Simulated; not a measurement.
Question: Each is relaxed and computed with LDA in a plane-wave PAW code. Which alone has a direct gap?
A) ZnCl2, P4_2/nmc (Zn on 2a, Cl on 4d)
B) Mg3ZnO4, Pm-3m (Mg on 3c, Zn on 1a, O on 3d, O on 1b)
C) BiClO, P4/nmm (Bi on 2c, Cl on 2c, O on 2a)

Answer: A, ZnCl2, P4_2/nmc (Zn on 2a, Cl on 4d). ZnCl2: gap 3.65 eV (direct); BiClO: gap 2.54 eV (indirect); Mg3ZnO4: gap 2.46 eV (indirect). Standing as an ambient phase not checked: ZnCl2, P4_2/nmc (Zn on 2a, Cl on 4d); BiClO, P4/nmm (Bi on 2c, Cl on 2c, O on 2a); Mg3ZnO4, Pm-3m (Mg on 3c, Zn on 1a, O on 3d, O on 1b). Weakly bound layers, chains or molecules computed without a dispersion correction, so cells and soft constants are ill determined: ZnCl2, P4_2/nmc (Zn on 2a, Cl on 4d); BiClO, P4/nmm (Bi on 2c, Cl on 2c, O on 2a). Perhaps ordered models of mixed-site phases: Mg3ZnO4, Pm-3m (Mg on 3c, Zn on 1a, O on 3d, O on 1b). All cells were relaxed under the symmetry of their starts (and spin orders); stability against distortions was not tested throughout. Spin–orbit coupling is left out wherever it is not named.

Potentials: the later of the program's two PAW sets.
